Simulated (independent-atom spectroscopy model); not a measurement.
Computed from tabulated neutron scattering lengths and cross sections; absorption goes as the wavelength, and magnetic scattering is left out. For elements without stable isotopes the table gives one long-lived isotope.

**Question.** Work out the neutron scattering length density of TcS₂ (density 4.723 g/cm³).

**Answer.** With a formula mass of 163.1 g/mol there are N = 0.01743 formula units per Å³; 1 fm = 10⁻⁵ Å.

| element | atoms | b (fm) | atoms × b |
| --- | --- | --- | --- |
| Tc | 1 | 6.800 | 6.80 |
| S | 2 | 2.847 | 5.69 |

The sum is 12.49 fm, so ρ = NΣb = 2.18 × 10⁻⁶ Å⁻², and total reflection ends at q = 4√(πρ) = 0.0105 Å⁻¹.
